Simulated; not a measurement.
Consider the following.

MgTe:
```yaml
crystal:
  lattice:
    - [0.00000, 3.23193, 3.23193]
    - [3.23193, 0.00000, 3.23193]
    - [3.23193, 3.23193, 0.00000]
  atoms:
    - { symbol: Te, position: [0.75000, 0.75000, 0.75000] }
    - { symbol: Mg, position: [0.00000, 0.00000, 0.00000] }
```

This is the HSE06-relaxed structure.

### Question
All from DFT-HSE06 with PAW potentials, unless another level is named. Estimate the band gap.

### Answer
3.27 eV (direct).

### Question
What about the valence-band maximum?

### Answer
at Γ.

Space group F-43m (zinc blende). Symmetry was held in the HSE06 relaxation. The hybrid was solved on a coarse mesh, the path and, where they were found, the r²SCAN edge points; its band edges are the extreme levels among these. Scalar-relativistic: spin–orbit coupling is off unless named, which matters more the heavier the elements.

Potentials: the later of the program's two PAW sets.
